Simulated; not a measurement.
RaB (WC-type structure)

Level of theory: DFT, PBEsol, scalar-relativistic, no spin polarisation; plane waves to 600 eV with PAW datasets, 8×8×8 k-mesh, Gaussian smearing of 0.05 eV. The datasets are the program's generated set soft_2.

```yaml
crystal:
  lattice:
    - [4.28094, 0.00000, 0.00000]
    - [-2.14047, 3.70741, 0.00000]
    - [0.00000, 0.00000, 3.68071]
  atoms:
    - { symbol: Ra, position: [0.00000, 0.00000, 0.00000] }
    - { symbol: B, position: [0.66667, 0.33333, 0.50000] }
```

The start was a prototype's sites filled with these elements, not a measured cell.

Task: Which orbitals carry the states at the Fermi level, and how many states are there?

Result: Within 0.1 eV of it: B 2p 95 % (shares among the projected shells). The density of states at the Fermi level is about 1.6 states/eV per cell, averaged over 0.3 eV.

Density of states (tetrahedra, averaged over 0.3 eV; states/eV per cell of 2 atoms; energy in eV from the Fermi level):

```tsv
E (eV)	DOS
-6.70	0.00
-6.40	0.04
-6.10	0.11
-5.80	0.20
-5.50	0.53
-5.20	1.87
-4.90	2.95
-4.60	0.83
-4.30	0.13
-4.00	0.01
-3.70	0.00
-3.40	0.00
-3.10	0.00
-2.80	0.00
-2.50	0.00
-2.20	0.01
-1.90	0.12
-1.60	0.39
-1.30	2.78
-1.00	2.48
-0.70	1.30
-0.40	1.62
-0.10	1.50
0.20	2.49
0.50	3.17
0.80	2.68
1.10	1.19
1.40	0.29
1.70	0.55
2.00	0.72
2.30	0.68
2.60	1.60
2.90	1.55
3.20	1.06
3.50	0.66
3.80	0.58
4.10	1.57
4.40	1.56
4.70	1.87
5.00	1.89
5.30	2.08
5.60	1.90
5.90	2.67
```

The calculation's cell holds 23 valence electrons, an odd number. Without magnetic order each band takes two, so one stays part-filled and the crystal must be a metal.

Spin–orbit coupling, which matters for such heavy elements, is left out. Spin polarisation wasn't tried.

Time and hardware: a run of the PBEsol single point behind this (2 atoms in its input) needed 22 s of wall time on 4 threads of Arm Neoverse N1, with a peak memory of 0.56 GiB. Launch command: `dft run input.yaml --threads 4 --pin off --max-ram 4096MiB --backend cpu --events-out ev --progress --plain --runs-dir out`. The host was shared, so the time is rough. The program was a development build.
